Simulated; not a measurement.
A starting guess for Al₂Cu:

```
CELL_PARAMETERS angstrom
     -1.66930     1.66930     4.08567
      1.66930    -1.66930     4.08567
      1.66930     1.66930    -4.08567
ATOMIC_POSITIONS crystal
  Cu 0.00000 0.00000 0.00000
  Al 0.33530 0.33530 0.00000
  Al 0.66470 0.66470 0.00000
```

### Question
What pressure and largest force component does DFT-PBE with PAW potentials find here?

### Answer
-1.5 GPa and 0.26 eV/Å.

### Question
Cell and atoms are relaxed under the start's symmetry. What changes?

### Answer
The volume shrinks by 0.2 % and the energy changes by -13 meV/atom; space group I4/mmm. Structure at the end of this first relaxation, on a 14×14×14 k-mesh:
```
CELL_PARAMETERS angstrom
     -1.71741     1.71741     3.85261
      1.71741    -1.71741     3.85261
      1.71741     1.71741    -3.85261
ATOMIC_POSITIONS crystal
  Cu 0.00000 0.00000 0.00000
  Al 0.33444 0.33444 0.00000
  Al 0.66556 0.66556 0.00000
```

A made-up cell: these elements were put on the sites of a structure type; the Crystallography Open Database copy checked does not list it. It is not the phase usual at ambient conditions (space group No. 140). Symmetry was held in the PBE relaxation; its stability against distortions is not shown here. The run is not spin-polarised.

Potentials: the later of the program's two PAW sets.
